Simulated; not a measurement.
A starting guess for RuW:

```yaml
crystal:
  lattice:
    - [2.81160, 0.00000, 0.00000]
    - [0.00000, 2.81160, 0.00000]
    - [0.00000, 0.00000, 3.68520]
  atoms:
    - { symbol: Ru, position: [0.50000, 0.50000, 0.50000] }
    - { symbol: W, position: [0.00000, 0.00000, 0.00000] }
```

Task: What pressure does plane-wave PAW PBE find here?

Result: 9.7 GPa.

Task: Cell and atoms are relaxed under the start's symmetry. What changes?

Result: The volume grows by 2.9 % and the energy changes by -27 meV/atom; space group P4/mmm. Structure at the end of this first relaxation, on a coarse k-mesh:
```yaml
crystal:
  lattice:
    - [2.79063, 0.00000, 0.00000]
    - [0.00000, 2.79063, 0.00000]
    - [0.00000, 0.00000, 3.84871]
  atoms:
    - { symbol: Ru, position: [0.50000, 0.50000, 0.50000] }
    - { symbol: W, position: [0.00000, 0.00000, 0.00000] }
```

A made-up cell: these elements were put on the sites of a structure type; neither database checked (COD, Materials Project) lists it. Its standing as an ambient phase is unchecked. Symmetry was held in the PBE relaxation; whether a distortion lowers the energy is not shown. No spin polarisation was allowed. Spin–orbit coupling is left out wherever it is not named.

Potentials: the earlier of the program's two PAW sets.
